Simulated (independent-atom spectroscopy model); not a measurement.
Calculated by the mixture rule from the Elam, Ravel and Sieber tables (narrow beam). Densities come from database cells, mostly DFT-relaxed, and some compounds are hypothetical. Photon energy 80 keV.

Q: Which material comes closest to a target of 0.99 for narrow-beam half-value layer (mm)?
A. Cs₂NdAgI₆ (4.52 g/cm³)
B. Tb₆RhBr₁₀ (5.631 g/cm³)
C. BiPd₆Se (11.247 g/cm³)
D. LiH₂IO (3.172 g/cm³)
E. CuReO₄ (7.544 g/cm³)
F. SnPHO₃ (3.761 g/cm³)

A: F. The values are CuReO₄ 0.185; BiPd₆Se 0.260; Tb₆RhBr₁₀ 0.338; Cs₂NdAgI₆ 0.420; LiH₂IO 0.738; SnPHO₃ 0.976.
